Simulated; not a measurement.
Input file for the unnamed code:

Unnamed-code input:
```yaml
crystal:
  lattice:
    - [-1.4633256428, 1.4633256428, 1.4633256428]
    - [1.4633256428, -1.4633256428, 1.4633256428]
    - [1.4633256428, 1.4633256428, -1.4633256428]
  atoms:
    - { symbol: V, position: [0.0, 0.0, 0.0] }
kpoints:
  mp_grid: { grid: [19, 19, 19] }
basis: { xc_grid: 2 }
hamiltonian:
  xc: lda
  pseudopotentials: { paw: { folder: ./paw }, kind: paw }
scf:
  occupations: { method: gaussian, width: 0.1 }
relax:
  f_tol: 0.002
  max_steps: 60
  cell: { stress_tol: 0.015 }
output: { eigenvalues: true }
```

Output (shortened):

```
Relaxation: its limit of steps is 60 (relax.max_steps)
Pseudopotentials: kind: paw
Pseudopotential: V, paw, valence charge 13
Functional definition: SPW92
Crystal: 1 atoms, lattice volume = 12.534 Å³
Basis set: ecut = 420 eV, 225 PW (Γ), exchange–correlation on 36×36×36 points (8 copies of the dense FFT grid, shifted against one another)
Bands: 11, of which v1, the nominal top of the filled ones, is band 7 counted from 1 (6 counted from 0)
Symmetry: 48 space group operations
Space group: Im-3m (ITA 229), of the structure as read, at distance tolerance 2.3e-5 Å
k-points: 220 of 6859
PAW frozen core: V, regenerated for the run's functional, and the local potential with it
Initial density: superposition of atomic densities (chi_scale 0.1, normalization cell)
Initial wavefunctions: pseudopotential atomic-orbital guess
Eigensolver: davidson
Functional: x = slater, c = lda
SCF iter   1: F=—  HF=-2860.715561 eV  |F-HF|=—  |Δ(HF+E_count)|=         —  Δρ=8.50e-2  dr2=8.04e-1  ethr=3.10e-3  ⟨swp⟩=4.0  Hψ=12053  notcnv=0
all-band conjugate gradients solve this SCF's bands
preconditioner: auto → none
SCF iter   2: F=—  HF=-2860.497789 eV  |F-HF|=—  |Δ(HF+E_count)|=   2.18e-1  Δρ=4.39e-2  dr2=1.43e-1  ethr=3.10e-3  ⟨swp⟩=2.6  Hψ=6503  notcnv=0  defer=62
SCF iter   3: F=—  HF=-2860.460245 eV  |F-HF|=—  |Δ(HF+E_count)|=   3.75e-2  Δρ=1.15e-2  dr2=3.97e-3  ethr=1.10e-3  ⟨swp⟩=2.8  Hψ=4590  notcnv=0  defer=62
SCF iter   4: F=—  HF=-2860.467731 eV  |F-HF|=—  |Δ(HF+E_count)|=   7.49e-3  Δρ=2.20e-3  dr2=4.98e-4  ethr=3.05e-5  ⟨swp⟩=2.0  Hψ=4775  notcnv=0  defer=62
SCF iter   5: F=—  HF=-2860.467590 eV  |F-HF|=—  |Δ(HF+E_count)|=   1.41e-4  Δρ=1.32e-4  dr2=1.64e-6  ethr=3.83e-6  ⟨swp⟩=2.7  Hψ=3514  notcnv=0  defer=62
SCF iter   6: F=—  HF=-2860.467588 eV  |F-HF|=—  |Δ(HF+E_count)|=   1.90e-6  Δρ=4.05e-6  dr2=9.25e-10  ethr=7.69e-10  ⟨swp⟩=5.7  Hψ=11532  notcnv=0
SCF iter   7: F=-2860.467588 eV  HF=-2860.467588 eV  |F-HF|=1.05e-11  |Δ(HF+E_count)|=  2.27e-10  Δρ=3.04e-7  dr2=8.39e-12  ethr=7.11e-12  ⟨swp⟩=1.1  Hψ=6216  notcnv=0
SCF 1 converged in 7 iterations: F = -2860.467588 eV  dr2 = 8.39e-12
relax step   1: F+E_penalty+E_count = -2860.46758848 eV  Δ(F+E_penalty+E_count) = +0.000e0 eV  max|allowed force component| = 0.000e0 eV/Å  Δτ_max = 0.0000 Å  P = -0.164 GPa  Ω = 12.534 Å³  (7 SCF iters, dr2 threshold 1.00e-7 eV, accepted)
density extrapolation: transplant  |δρ|_rms = 3.593e-2 e/Å³  SAD shift = 1.119e-3 e/Å³
Crystal: 1 atoms, lattice volume = 12.525 Å³
Initial density: handed on by an earlier stage of this run
Initial wavefunctions: those handed on with the density
iter 1 solved again at ethr=7.28e-10 eV; its pass at ethr=3.10e-3 eV (dr2=9.46e-8 eV) is discarded
SCF iter   1: F=—  HF=-2860.467601 eV  |F-HF|=—  |Δ(HF+E_count)|=         —  Δρ=3.49e-5  dr2=1.08e-7  ethr=7.28e-10  ⟨swp⟩=2.0  Hψ=15506  notcnv=0
preconditioner: auto → none
SCF iter   2: F=-2860.467601 eV  HF=-2860.467601 eV  |F-HF|=1.08e-8  |Δ(HF+E_count)|=   2.66e-8  Δρ=2.29e-5  dr2=2.49e-8  ethr=5.18e-10  ⟨swp⟩=2.0  Hψ=8541  notcnv=0
SCF 2 converged in 2 iterations: F = -2860.467601 eV  dr2 = 2.49e-8
relax step   2: F+E_penalty+E_count = -2860.46760127 eV  Δ(F+E_penalty+E_count) = -1.279e-5 eV  max|allowed force component| = 0.000e0 eV/Å  Δτ_max = 0.0000 Å  P = -0.012 GPa  Ω = 12.525 Å³  energy of the carried Pulay correction = +7.833e-6 eV  (2 SCF iters, dr2 threshold 6.73e-8 eV, accepted)
Crystal: 1 atoms, lattice volume = 12.525 Å³
Initial wavefunctions: pseudopotential atomic-orbital guess (no wavefunctions were taken with the density)
iter 1 solved again at ethr=4.23e-9 eV; its pass at ethr=3.10e-3 eV (dr2=5.50e-7 eV) is discarded
SCF iter   1: F=—  HF=-2860.467582 eV  |F-HF|=—  |Δ(HF+E_count)|=         —  Δρ=2.22e-5  dr2=2.41e-8  ethr=4.23e-9  ⟨swp⟩=2.6  Hψ=18622  notcnv=0
preconditioner: auto → none
SCF iter   2: F=—  HF=-2860.467582 eV  |F-HF|=—  |Δ(HF+E_count)|=   1.29e-8  Δρ=6.56e-6  dr2=2.41e-9  ethr=1.86e-10  ⟨swp⟩=2.0  Hψ=3417  notcnv=0
SCF iter   3: F=—  HF=-2860.467582 eV  |F-HF|=—  |Δ(HF+E_count)|=   5.89e-9  Δρ=5.79e-6  dr2=2.18e-9  ethr=1.85e-11  ⟨swp⟩=2.0  Hψ=3829  notcnv=0
SCF iter   4: F=—  HF=-2860.467582 eV  |F-HF|=—  |Δ(HF+E_count)|=   1.36e-9  Δρ=4.86e-7  dr2=2.25e-11  ethr=1.67e-11  ⟨swp⟩=2.1  Hψ=3101  notcnv=0
SCF iter   5: F=-2860.467582 eV  HF=-2860.467582 eV  |F-HF|=0.00e0  |Δ(HF+E_count)|=  2.18e-11  Δρ=2.27e-8  dr2=4.64e-14  ethr=1.00e-12  ⟨swp⟩=2.7  Hψ=8560  notcnv=0
SCF 3 converged in 5 iterations: F = -2860.467582 eV  dr2 = 4.64e-14
relax step   3: F+E_penalty+E_count = -2860.46758237 eV  Δ(F+E_penalty+E_count) = +1.890e-5 eV  max|allowed force component| = 0.000e0 eV/Å  Δτ_max = 0.0000 Å  P = -0.013 GPa  Ω = 12.525 Å³  stress off target by 1.30e-2 GPa  SCF on the basis re-selected at this cell (its energy is not comparable with the rows above)  (5 SCF iters)
basis re-selected at this cell: Δ(F+E_penalty+E_count) = +1.890e-5 eV, ΔP = -0.002 GPa vs the last step
SCF converged after 5 iterations
Stability not checked (too_few_readings)
Free energy (F): -2860.467582 eV
Harris-Foulkes:  -2860.467582 eV  (|F-HF|=0.00e0)
Internal energy: -2860.459778 eV  (E = F + TS)
E sigma→0 (E₀):  -2860.463680 eV
Entropy (-TS):   -0.007804 eV (-7.804 meV/atom)
Fermi energy:    17.666874 eV
--- Per-component energies (eV) ---
  E_band       = -126.172700
  E_kinetic    = 297.507917
  E_local      = -934.077986  (includes V_loc(G=0)·N_el)
  E_nonlocal   = 87.015984
  E_hartree    = 391.624196
  E_xc         = -115.017169
  E_vxc        = -146.286753  (∫ρ·V_xc dr)
  E_paw        = -1074.467877  (= ΣΔE_a)
  E_vpaw       = -213.581248  (= ΣTr[D̂ρ^β])
  E_aug_tail   = 0.000984  (compensation charges beyond the density's cutoff)
  E_ewald      = -1513.391978
  E_core_change = 0.346150  (= ΣΔE_core)
  E_smearing   = -0.007804  (= −TS)
  E_closure    = 0.000000  (closes the sum)
  Σ components = -2860.467582   (vs F -2860.467582, Δ=0.00e0)
  [band-id]    e_kinetic+e_local+e_nonlocal+2·e_hartree+e_vxc+e_vpaw+e_augmentation_tail = -126.172708   (vs E_band -126.172700, Δ=-7.69e-6)
--- Forces (eV/Å), atoms counted from 1 ---
  atom   1  V      0.00000000     0.00000000     0.00000000
  max |Σ_I F_I| component: 0.0 eV/Å
--- Stress (GPa, compression-positive) ---
       -0.013048       0.000000       0.000000
        0.000000      -0.013048       0.000000
        0.000000       0.000000      -0.013048
  P = ⅓ Tr σ = -0.0130 GPa (-0.130 kbar)
  The stress holds the Pulay correction. Without it, at fixed plane waves, as pw.x and ABINIT print it: P = -0.1540 GPa
  The stress includes an estimate of the error left by incomplete SCF convergence (largest component 0.0000 GPa).
--- Band table (eV; the first three rows and the last of 220) ---
  k-point 0: bands = ["-45.3409", "-18.8126", "-18.8126", "-18.8126", "10.9993", "18.0682", "18.0682", "18.0682", "20.2597", "20.2597", "38.8734"]
  k-point 1: bands = ["-45.3337", "-18.8457", "-18.8225", "-18.8129", "11.1196", "18.0147", "18.0579", "18.1575", "20.1960", "20.2631", "38.6978"]
  k-point 2: bands = ["-45.3126", "-18.9410", "-18.8511", "-18.8137", "11.4702", "17.8629", "18.0118", "18.4208", "20.0456", "20.2755", "38.1592"]
  k-point 219: bands = ["-44.8839", "-19.5963", "-19.5899", "-19.5899", "14.3349", "14.3412", "21.6713", "21.6713", "21.7422", "28.3448", "28.7555"]
  band table: 11 of 11 bands, residual norms ≤ 1.0e-3 eV
--- Relaxed structure (2 steps of the walk, 2 accepted, 1 SCFs on fresh bases) ---
  F+E_penalty+E_count = -2860.46758237 eV   max|allowed force component| = 0.000e0 eV/Å   (the final SCF, on the basis selected at the relaxed cell)
to start a new deck from the relaxed geometry:
  cell:  # Å, volume = 12.5248 Å³
    - [-1.4629753247279296, 1.4629753247279296, 1.4629753247279296]
    - [1.4629753247279296, -1.4629753247279296, 1.4629753247279296]
    - [1.4629753247279296, 1.4629753247279296, -1.4629753247279296]
  atoms:
    - { symbol: V, position: [0.0, 0.0, 0.0] }
```

Cost: very roughly 9 core-seconds on shared cores.

Symmetry was held in the LDA relaxation. The run is not spin-polarised.

Potentials: the earlier of the program's two PAW sets. The files were generated under PBE; for other functionals the program regenerates the frozen cores, and for LDA and PBEsol the local potential too.

The unnamed code is a plane-wave DFT program.
